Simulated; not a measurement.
# B₂O, first-principles data

B₂O:
```xyz
6
Lattice="2.5445 0.0000 0.0000 -1.2723 2.2036 0.0000 0.0000 0.0000 9.6962" Properties=species:S:1:pos:R:3 pbc="T T T"
B      0.0000     0.0000     3.9773
B      0.0000     0.0000     5.7189
B      1.2723     0.7345     0.2759
B      0.0000     1.4691     9.4203
O      1.2723     0.7345     3.4325
O      0.0000     1.4691     6.2637
```

Space group P-3m1 (No. 164); conventional cell a = 2.545 Å, b = 2.545 Å, c = 9.696 Å, α = 90.00°, β = 90.00°, γ = 120.00°.

Method: r²SCAN+D4 (plane waves, PAW). Geometry: relaxed at this level of theory. Other levels are named where they apply.

### Cell and energy

```json
{
 "volume_per_atom": "9.06 Å³",
 "density": "2.30 g/cm³",
 "Formation energy from the elements (no fitted shifts)": "-0.50 eV/atom"
}
```

### Electronic structure

```json
{
 "electronic_character": "metallic (no gap)",
 "Density of states at the Fermi level": "0.16 states/eV per atom (mean over ±0.08 eV)"
}
```

### Mechanics

```json
{
 "Bulk modulus (Birch–Murnaghan fit)": "29.1 GPa",
 "Pressure derivative B′": "12.8",
 "Elastic constants (relaxed ions, GPa)": "C11 = -11.6, C12 = 230, C13 = 11.0, C14 = -0.2, C33 = 30.7, C44 = 1.4",
 "mechanical_stability": "unstable (C has a negative eigenvalue)"
}
```

### Phonons

```json
{
 "highest_zone_centre_frequency": "1165 cm⁻¹",
 "zone_centre_stability": "no imaginary mode at Γ"
}
```

### Charges

```json
{
 "bader_charges": "B 0.00 to +1.59, O -1.59 e"
}
```

The workflow started from an entry of the Crystallography Open Database (COD). Its standing as an ambient phase is unchecked. The r²SCAN+D4 relaxation kept the symmetry of its start. As this level gives no gap, shear constants depend on the k-mesh and smearing (Fermi–Dirac, 0.1 eV here). As this level gives no gap, phonon frequencies hold no LO–TO term and depend on the k-mesh and smearing (Fermi–Dirac, 0.1 eV here). On the denser mesh and wider smearing of the elastic run this cell carries a stress of 0.6 GPa. The references are the lowest solids computed at this level, not always the standard phases (solids in place of the gases).

Potentials: the later of the program's two PAW sets.
